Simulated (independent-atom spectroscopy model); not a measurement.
**X-ray reflectivity of LiF / SiO₂**

Calculated: specular X-ray reflectivity by Parratt recursion with Névot-Croce roughness and Henke factors; no beam divergence or background; θ is the grazing angle of incidence, not 2θ. Photon energy 6930.3 eV; layers from the top.

```
layer  density (g/cm³)  thickness (nm)  roughness of its top (nm)
  LiF              2.6            2.25                       0.75
 SiO₂              2.2       substrate                       0.54
```

(θ (°), log₁₀ R): (0.100, 0.00), (0.150, -0.01), (0.200, -0.02), (0.250, -0.11), (0.300, -1.06), (0.350, -1.49), (0.400, -1.81), (0.450, -2.07), (0.500, -2.29), (0.550, -2.48), (0.600, -2.66), (0.650, -2.83), (0.700, -2.98), (0.750, -3.12), (0.800, -3.26), (0.850, -3.40), (0.900, -3.52), (0.950, -3.65), (1.000, -3.77), (1.050, -3.89), (1.100, -4.01), (1.150, -4.13), (1.200, -4.25), (1.250, -4.37), (1.300, -4.49), (1.350, -4.61), (1.400, -4.73), (1.450, -4.85), (1.500, -4.97), (1.550, -5.10), (1.600, -5.23), (1.650, -5.35), (1.700, -5.48), (1.750, -5.62), (1.800, -5.75), (1.850, -5.89), (1.900, -6.03), (1.950, -6.17), (2.000, -6.31), (2.050, -6.45), (2.100, -6.59), (2.150, -6.73), (2.200, -6.87), (2.250, -7.00), (2.300, -7.13), (2.350, -7.26), (2.400, -7.38), (2.450, -7.49), (2.500, -7.59), (2.550, -7.69), (2.600, -7.78), (2.650, -7.87), (2.700, -7.96), (2.750, -8.04), (2.800, -8.12), (2.850, -8.21), (2.900, -8.30), (2.950, -8.39), (3.000, -8.48), (3.050, -8.57)

The reflectivity stays below one half from 0.3° on. Away from its ends the grid shows no minima deeper than 0.02 in log₁₀ R, and log₁₀ R is -8.6 at 3.05°.
